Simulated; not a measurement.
ZnO (NiAs type, P6_3/mmc) under volume change, plane-wave PAW HSE06, shape and atoms relaxed at each volume.

```csv
V (Å³/atom),E − E(relaxed) (meV/atom),P (GPa),gap on the k-mesh (eV)
8.989,[?],[?],[?]
9.285,22.8,13.00,2.84
9.581,5.5,5.98,2.65
9.878,0.0,0.03,2.46
10.174,4.8,-5.04,2.29
10.470,[?],[?],[?]
10.767,39.0,-13.03,1.97
```

**Question.** Some entries are withheld; supply them.

**Answer.** 
- 8.989, E − E(relaxed) (meV/atom): 54.2
- 8.989, P (GPa): 21.24
- 8.989, gap on the k-mesh (eV): 3.05
- 10.470, E − E(relaxed) (meV/atom): 18.2
- 10.470, P (GPa): -9.36
- 10.470, gap on the k-mesh (eV): 2.12

**Question.** What does a third-order Birch–Murnaghan fit give for V₀, B₀ and B′?

**Answer.** V₀ = 9.88 Å³/atom, B₀ = 183 GPa, B′ = 4.4.

**Question.** How does the gap respond to pressure near equilibrium?

**Answer.** dE_g/d ln V ≈ -6.0 eV, so dE_g/dP = −(dE_g/d ln V)/B₀ ≈ 33 meV/GPa (for the gap sampled on this mesh).

The cell is a constructed one: a structure type filled with these elements; the Crystallography Open Database copy checked does not list it. It is not the phase usual at ambient conditions (space group No. 186). The HSE06 relaxation kept the symmetry of its start; its stability against distortions is not shown here.

Potentials: the later of the program's two PAW sets.
